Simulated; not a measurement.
The relaxed structure here is a generated cell of Be: the first start was made by a random draw of sites in a space group, and the end was not matched to a known phase here, so it may be hypothetical. Known forms of Be include space group No. 194.

One stationary structure of Be. All values below come from PBEsol (plane waves to 420 eV, PAW, scalar-relativistic).

```xyz
4
Lattice="4.1629 0.0000 0.0000 -2.0815 3.6052 0.0000 0.0000 0.0000 2.2670" Properties=species:S:1:pos:R:3 pbc="T T T"
Be     2.0815     0.0000     1.1335
Be    -1.0407     1.8026     1.1335
Be     1.0407     1.8026     1.1335
Be     0.0000     0.0000     0.0000
```

Find the space group and the Wyckoff positions (tolerance 0.01 Å).

Space group P6/mmm (No. 191); a = b = 4.163 Å, c = 2.267 Å, α = β = 90.00°, γ = 120.00°

```tsv
atom	site	symmetry	x	y	z
Be	3g	mmm	0.5000	0.5000	0.5000
Be	1a	6/mmm	0.0000	0.0000	0.0000
```

Give the shortest distances between elements (the closest pairs, up to four, under 3.6 Å).

Be–Be 2.08 Å.

- Volume per atom = 8.51 Å³
- Band gap = zero (metallic)
- Density of states at the Fermi level = about 0.21 states/eV/atom (0.05 eV Fermi–Dirac broadening, 13×13×20 k-mesh)

No spin polarisation in the result.

The run could not lose the symmetry of its start: the end is stationary, and may be a saddle point rather than a minimum.

All atoms sit on sites fixed by symmetry, so only the cell could relax.
